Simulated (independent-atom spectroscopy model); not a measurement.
## NaPd₃O₄: ion backscattering

Material: NaPd₃O₄, density 7.404 g/cm³ (from a DFT-relaxed cell). Simulated ion backscattering from a thin film (Rutherford cross sections with L'Ecuyer screening, mean atomic weights, no energy loss or resonances); ideal resolution, and atoms about as light as the ion give no peak.

Conditions: 0.2 MeV ¹H ions, scattering angle 170°.

| energy (keV) | assignment | relative intensity | kinematic factor | cross section (b/sr) |
| --- | --- | --- | --- | --- |
| 155.7 | O | 4.2 | 0.7786 | 2.08 |
| 168.1 | Na | 2.0 | 0.8403 | 3.94 |
| 192.6 | Pd | 100.0 | 0.9631 | 66.8 |

Q: How do the shares of the listed intensity compare with the atomic fractions?

A: Pd: 94.2 % of the intensity, 37.5 % of the atoms; O: 3.9 % of the intensity, 50.0 % of the atoms; Na: 1.9 % of the intensity, 12.5 % of the atoms. The Rutherford cross section grows roughly as Z².
